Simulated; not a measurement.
AlN:
```xyz
4
Lattice="3.1066 0.0000 0.0000 -1.5533 2.6904 0.0000 0.0000 0.0000 4.9786" Properties=species:S:1:pos:R:3 pbc="T T T"
Al     1.5533     0.8968     0.0170
Al     0.0000     1.7936     2.5063
N      1.5533     0.8968     3.0956
N      0.0000     1.7936     0.6063
```

Relaxed with r²SCAN.

Give charges and volumes of the independent atoms from Bader basins, DFT-r²SCAN with PAW potentials.



```csv
atom,Bader charge (e),Bader volume (Å³)
Al1,+2.49,3.8
N3,-2.49,17.0
```

Space group P6_3mc (wurtzite). Symmetry was held in the r²SCAN relaxation; phonons on a q-mesh show no instability.

Potentials: the later of the program's two PAW sets.
